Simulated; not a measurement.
Input file for the program:

Input:
```yaml
crystal:
  lattice:
    - [0.0, 2.9606406244, 2.9606406244]
    - [2.9606406244, 0.0, 2.9606406244]
    - [2.9606406244, 2.9606406244, 0.0]
  atoms:
    - { symbol: Pb, position: [0.0, 0.0, 0.0] }
    - { symbol: F, position: [0.75, 0.75, 0.75] }
    - { symbol: F, position: [0.25, 0.25, 0.25] }
kpoints:
  mp_grid: { grid: [8, 8, 8] }
  band_path:
    path:
      - [[0.0, 0.0, 0.0], [0.5, 0.0, 0.5], [0.625, 0.25, 0.625]]  # Γ-X-U
      - [[0.375, 0.375, 0.75], [0.0, 0.0, 0.0], [0.5, 0.5, 0.5], [0.5, 0.25, 0.75], [0.5, 0.0, 0.5]]  # K-Γ-L-W-X
      - [VBM, CBM]
    npoints: 18
hamiltonian:
  xc: r2scan
  pseudopotentials: { kind: paw }
scf:
  n_extra_bands: 8
  convergence: { dr2_threshold: 0.0000000001 }
  occupations: { method: fixed }
checkpoint: { write: static.run }
output:
  forces: true
  stress: true
  eigenvalues: true
  cutoff_correction: 700 eV
  dos:
    e_range: [-15.0, 12.0]
    de: 0.05
    nscf_kmesh: { grid: [12, 12, 12] }
    projected: { site_lists: { cell: [F, Pb] } }
```

Output (shortened):

```
Pseudopotential: Pb, paw, valence charge 14
Pseudopotential: F, paw, valence charge 7
Functional definition: r2SCAN
Crystal: 3 atoms, lattice volume = 51.902 Å³
Basis set: ecut = 500 eV, 1363 PW (Γ), exchange–correlation on 128×128×128 points (64 copies of the dense FFT grid, shifted against one another)
Bands: 22, of which v1, the nominal top of the filled ones, is band 14 counted from 1 (13 counted from 0)
Symmetry: 48 space group operations
Space group: Fm-3m (ITA 225), of the structure as read, at distance tolerance 3.7e-5 Å
k-points: 29 of 512
SCF iter   1: F=—  HF=-13542.209752 eV  |F-HF|=—  |Δ(HF+E_count)|=         —  Δρ=9.35e-3  dr2=4.10e-2  dr2_τ=5.62e-2  ethr=1.77e-3  ⟨swp⟩=4.9  Hψ=2608  notcnv=0  defer=167
preconditioner: auto → none
SCF iter   2: F=—  HF=-13542.239233 eV  |F-HF|=—  |Δ(HF+E_count)|=   2.95e-2  Δρ=5.44e-3  dr2=5.17e-3  dr2_τ=1.40e-3  ethr=1.47e-4  ⟨swp⟩=2.0  Hψ=1349  notcnv=0  defer=159
SCF iter   3: F=—  HF=-13542.238214 eV  |F-HF|=—  |Δ(HF+E_count)|=   1.02e-3  Δρ=1.49e-3  dr2=8.63e-4  dr2_τ=9.86e-5  ethr=1.85e-5  ⟨swp⟩=2.8  Hψ=1048  notcnv=0  defer=165
SCF iter   4: F=—  HF=-13542.238040 eV  |F-HF|=—  |Δ(HF+E_count)|=   1.74e-4  Δρ=5.74e-4  dr2=6.08e-5  dr2_τ=1.29e-5  ethr=3.08e-6  ⟨swp⟩=2.3  Hψ=697  notcnv=0  defer=165
SCF iter   5: F=—  HF=-13542.238032 eV  |F-HF|=—  |Δ(HF+E_count)|=   8.06e-6  Δρ=1.01e-4  dr2=1.64e-6  dr2_τ=3.76e-7  ethr=2.17e-7  ⟨swp⟩=2.0  Hψ=684  notcnv=0  defer=142
SCF iter   6: F=—  HF=-13542.238031 eV  |F-HF|=—  |Δ(HF+E_count)|=   7.43e-7  Δρ=1.91e-5  dr2=1.71e-7  dr2_τ=8.29e-9  ethr=5.87e-9  ⟨swp⟩=2.0  Hψ=886  notcnv=0  defer=122
SCF iter   7: F=—  HF=-13542.238031 eV  |F-HF|=—  |Δ(HF+E_count)|=   9.37e-9  Δρ=3.24e-6  dr2=4.84e-9  dr2_τ=1.95e-10  ethr=6.12e-10  ⟨swp⟩=2.7  Hψ=865  notcnv=0  defer=120
SCF iter   8: F=-13542.238031 eV  HF=-13542.238031 eV  |F-HF|=7.28e-12  |Δ(HF+E_count)|=  7.08e-10  Δρ=1.27e-7  dr2=4.78e-12  dr2_τ=5.38e-13  ethr=1.00e-12  ⟨swp⟩=10.4  Hψ=4332  notcnv=0
SCF 1 converged in 8 iterations: F = -13542.238031 eV  dr2 = 4.78e-12
NSCF: frozen V_eff on 16 k-points
NSCF: frozen V_eff on 16 k-points
NSCF: frozen V_eff on 16 k-points
NSCF: frozen V_eff on 16 k-points
NSCF: frozen V_eff on 5 k-points
NSCF: frozen V_eff on 6 k-points
NSCF: frozen V_eff on 6 k-points
NSCF: frozen V_eff on 6 k-points
NSCF: frozen V_eff on 6 k-points
NSCF: frozen V_eff on 129 k-points
NSCF: frozen V_eff on 72 k-points
SCF converged after 8 iterations
Free energy (F): -13542.238031 eV
Harris-Foulkes:  -13542.238031 eV  (|F-HF|=7.28e-12)
Internal energy: -13542.238031 eV  (E = F + TS)
E sigma→0 (E₀):  -13542.238031 eV
Estimated correction to a cutoff of 700 eV: -0.012099 eV
Fermi energy:    4.699357 eV
--- Per-component energies (eV) ---
  E_band       = -144.346863
  E_kinetic    = 701.266106
  E_local      = -2256.437816  (includes V_loc(G=0)·N_el)
  E_nonlocal   = 496.495092
  E_hartree    = 869.332025
  E_xc         = -368.593926
  E_vxc        = -379.278997  (∫ρ·V_xc dr)
  E_paw        = -10834.112135  (= ΣΔE_a)
  E_vpaw       = -472.556910  (= ΣTr[D̂ρ^β])
  E_aug_tail   = 0.002128  (compensation charges beyond the density's cutoff)
  E_vtau       = 27.499553  (kinetic-family band-sum trace: ∫τ·v_τ [+ j·A + Jᵃ·Aᵃ] dr)
  E_ewald      = -2151.092224
  E_core_change = 0.902719  (= ΣΔE_core)
  E_smearing   =  0.000000  (= −TS)
  E_closure    = 0.000000  (closes the sum)
  Σ components = -13542.238031   (vs F -13542.238031, Δ=0.00e0)
  [band-id]    e_kinetic+e_local+e_nonlocal+2·e_hartree+e_vxc+e_vpaw+e_augmentation_tail+e_vtau = -144.346794   (vs E_band -144.346863, Δ=6.90e-5)
--- Forces (eV/Å), atoms counted from 1 ---
  atom   1  Pb     0.00000000     0.00000000     0.00000000
  atom   2  F      0.00000000     0.00000000     0.00000000
  atom   3  F      0.00000000     0.00000000     0.00000000
  max |Σ_I F_I| component: 9.25e-18 eV/Å
--- Stress (GPa, compression-positive) ---
       -0.002207       0.000000       0.000000
        0.000000      -0.002207       0.000000
        0.000000       0.000000      -0.002207
  P = ⅓ Tr σ = -0.0022 GPa (-0.022 kbar)
--- Band table (eV; the first three rows and the last of 29) ---
  k-point 0: bands = ["-17.7280", "-17.1377", "-10.2163", "-10.2163", "-10.2163", "-10.1721", "-10.1721", "0.1749", "2.0126", "2.0126", "2.0126", "2.5209", "2.5209", "2.5209", "12.0055", "12.0055", "12.0055", "15.3954", "20.6338", "20.6338", "22.9310", "22.9310"]
  k-point 1: bands = ["-17.6997", "-17.1630", "-10.2103", "-10.2103", "-10.1855", "-10.1719", "-10.1719", "-0.1381", "1.8971", "1.9853", "1.9853", "2.4948", "2.4948", "2.9772", "11.3866", "12.1383", "12.1383", "16.3861", "20.1484", "20.1484", "22.2599", "23.1313"]
  k-point 2: bands = ["-17.6250", "-17.2296", "-10.2030", "-10.2030", "-10.1639", "-10.1639", "-10.1128", "-0.6857", "1.7256", "1.9209", "1.9209", "2.4316", "2.4316", "3.7593", "10.5911", "12.4657", "12.4657", "17.7885", "19.5117", "19.5117", "20.9989", "23.3352"]
  k-point 28: bands = ["-17.4113", "-17.4113", "-10.1930", "-10.1628", "-10.1287", "-10.0640", "-10.0640", "-1.7335", "0.7908", "1.8356", "1.8356", "2.8707", "2.9985", "4.6994", "11.2804", "11.2804", "12.5657", "15.1673", "19.8229", "21.7792", "21.7792", "23.8629"]
```

Cost: about 24 core-seconds (a rough figure) on shared cores.

The r²SCAN relaxation kept the symmetry of its start. Spin–orbit coupling is left out wherever it is not named.

Potentials: the later of the program's two PAW sets.

The program is a plane-wave DFT code.
